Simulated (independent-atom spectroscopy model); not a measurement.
# PaBr₄: electron backscattering and penetration

Material: PaBr₄, density 5.904 g/cm³ (from a cell in the Crystallography Open Database). Simulated by single-scattering Monte Carlo in a thick homogeneous target (6000 tracks per energy, so values carry statistical noise): Dirac partial-wave elastic cross sections of free atoms and continuous slowing down by the Joy-Luo formula, without straggling or secondary electrons. Tracks are followed down to 3 % of the beam energy or 100 eV, whichever is larger.

Beam tilt 30° from the normal.

```csv
beam (keV),backscatter coefficient,mean exit energy / beam energy,depth holding 99 % of tracks (nm),median deposition depth (nm),radius holding 90 % of exits (nm)
10,0.44,0.75,550,150,290
15,0.45,0.76,1000,280,550
20,0.46,0.76,1600,450,860
```

Run: 1.5 s of CPU time on 1 thread of Intel(R) Xeon(R) Processor @ 2.60GHz (shared host), peak memory 0.87 GiB.
